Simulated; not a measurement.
Simulated powder pattern, Cu Kα, λ = 1.54184 Å (kinematic, ideal powder, no thermal factors, no anomalous dispersion; the 30 strongest lines at most, above 1 %, up to 2θ = 90°):

```
2θ (°)  d (Å)  I/Imax (%)
------  -----  ----------
22.65   3.925          23
32.25   2.776         100
32.32   2.770          88
36.18   2.483          56
36.24   2.479          80
46.26   1.963          13
46.30   1.961          23
52.10   1.755          18
54.89   1.673          12
57.55   1.601          72
57.68   1.598          19
60.09   1.540         1.2
60.13   1.539         3.3
62.77   1.480         1.9
67.53   1.387          36
67.64   1.385          19
69.86   1.346          14
70.01   1.344          16
72.20   1.308          17
76.93   1.239         5.5
81.43   1.182         9.6
83.55   1.157          12
```

The pattern belongs to a structure relaxed with plane-wave PAW r²SCAN.

Task: Which compound is it?
A. P, black phosphorus
B. BAsO4, I-4 (B on 2d, As on 2a, O on 8g)
C. BP, P4_2/mnm (B on 4f, P on 4g)
D. InP, zinc blende

Result: C, BP, P4_2/mnm (B on 4f, P on 4g)

Task: Give the lattice parameters.

Result: a = 5.551 Å, c = 3.197 Å.

The start of the workflow was typed in or built on a structure type; neither database checked (COD, Materials Project) lists it. It is not the phase usual at ambient conditions (space group No. 216). Symmetry was held in the r²SCAN relaxation; its stability against distortions is not shown here.

Potentials: the earlier of the program's two PAW sets.
